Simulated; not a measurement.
## FrBr (CsCl-type structure)

Method: PBE, scalar-relativistic; no spin polarisation; PAW, 600 eV, 8×8×8 k-mesh, Gaussian smearing of 0.05 eV; PAW files: the program's generated set soft_2.

```
CELL_PARAMETERS angstrom
4.47033 0.00000 0.00000
0.00000 4.47033 0.00000
0.00000 0.00000 4.47033
ATOMIC_POSITIONS crystal
Fr 0.00000 0.00000 0.00000
Br 0.50000 0.50000 0.50000
```

The structure was built from a prototype; whether the compound forms in it isn't claimed.

The cell above was scaled in volume, its shape and atoms being fixed by the lattice's symmetry. Energies are counted from the cell above.

| V (Å³/atom) | ΔE (meV/atom) | P (GPa) | gap on the mesh (eV) |
| --- | --- | --- | --- |
| 42.21 | 5.9 | 0.80 | 3.88 |
| 42.88 | 3.1 | 0.56 | 3.84 |
| 43.77 | 0.8 | 0.27 | 3.78 |
| 44.67 | 0.0 | 0.01 | 3.72 |
| 45.56 | 0.6 | -0.21 | 3.67 |
| 46.45 | 2.3 | -0.41 | 3.62 |
| 47.79 | 6.8 | -0.66 | 3.55 |
| 49.13 | ? | ? | ? |

(1) Fill in the withheld row.

(2) What do the points give for the equilibrium volume, the bulk modulus and its pressure derivative (third-order Birch–Murnaghan)?

Answers:

(1) ΔE (meV/atom): 13.3, P (GPa): -0.88, gap on the mesh (eV): 3.49.

(2) V0 = 44.72 Å³/atom, B0 = 11.9 GPa, B0′ = 5.2.

B0·V0 = 11.9 GPa × 44.72 Å³ = 3.31 eV/atom sets the scale: near the minimum ΔE ≈ ½ B0 V0 x², with x = V/V0 − 1, and a pressure of 0.12 GPa squeezes the volume by about 1 %. At the ends of the curve: x = −5.6 % predicts 5.2 meV/atom and the run gives 5.9; x = +9.9 % predicts 16.1 meV/atom and the run gives 13.3. The lopsidedness is anharmonic: atoms resist being pushed together more than being pulled apart.

Semilocal functionals underestimate band gaps, commonly by a third or more. Spin–orbit coupling, which matters for such heavy elements, is left out.

Time and hardware: 8 of the runs behind this (PBE single point; inputs of 2 atoms) took 3.8 to 19 s of wall time each (median 4.2 s), on 2 threads (processor not recorded). The program was a development build.
